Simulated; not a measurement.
A: RuSb2 (space group Pnnm), a = 5.9572 Å, b = 6.6633 Å, c = 3.1762 Å, α = β = γ = 90.00°
B: Ta$_{2}$O$_{5}$ (space group Pmmm), a = 3.670 Å, b = 3.859 Å, c = 6.433 Å, α = 90.00°, β = 90.00°, γ = 90.00°
C: RuB2 (space group Pmmn), a = 2.849 Å, b = 4.626 Å, c = 4.024 Å, α = 90.00°, β = 90.00°, γ = 90.00°
D: Pb$_{2}$Au (space group I4/mcm), a = b = 7.324 Å, c = 5.675 Å, α = β = γ = 90.00°

Scan: energy against volume (even scaling of the relaxed cell, symmetry kept). One method and one kind of scan serve all of them; meshes and ranges differ. All were relaxed with their symmetry unable to fall. At this level the bands of RuSb2 touch or barely overlap; measurements give the solid a gap. RuB2 is run without spin polarisation. RuSb2 is run without spin polarisation. Spin-orbit coupling is left out. Ta2O5 is run without spin polarisation. The relaxation of Pb2Au began in Ibam and ended in this group. This structure of Ta2O5 comes from the Materials Project and wasn't matched to a measured cell, so whether it has been observed is unchecked.

Question: Order them by bulk modulus at fixed cell shape (fitted) (lowest first) at the level PBEsol (plane waves to 420 eV, PAW, scalar-relativistic).

Answer: D (68.5 GPa), A (133 GPa), B (242 GPa), C (305 GPa)

(A scan under strain: stresses follow from slopes of the energy per volume, elastic moduli from its curvatures.)
